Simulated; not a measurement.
RbHO:
```xyz
6
Lattice="2.0558 -5.2969 0.0000 2.0558 5.2969 0.0000 0.0000 0.0000 4.1596" Properties=species:S:1:pos:R:3 pbc="T T T"
Rb     2.0558    -1.4630     1.0776
Rb     2.0558     1.4630     3.1574
H      2.0558    -4.9857     1.6810
H      2.0558     4.9857     3.7608
O      2.0558    -4.2953     0.9659
O      2.0558     4.2953     3.0457
```

Relaxed with PBEsol.

Question: Give charges and volumes of the independent atoms from Bader basins, plane-wave PAW PBEsol.

Answer: 

```csv
atom,Bader charge (e),Bader volume (Å³)
Rb1,+0.81,25.2
H3,+0.54,1.9
O5,-1.35,18.1
```

Space group Cmc2_1. The workflow started from a Materials Project entry (that database holds measured and hypothetical structures alike); the Crystallography Open Database copy checked does not list it. Its standing as an ambient phase is unchecked. The PBEsol relaxation kept the symmetry of its start; its stability against distortions is not shown here.

Potentials: the later of the program's two PAW sets.
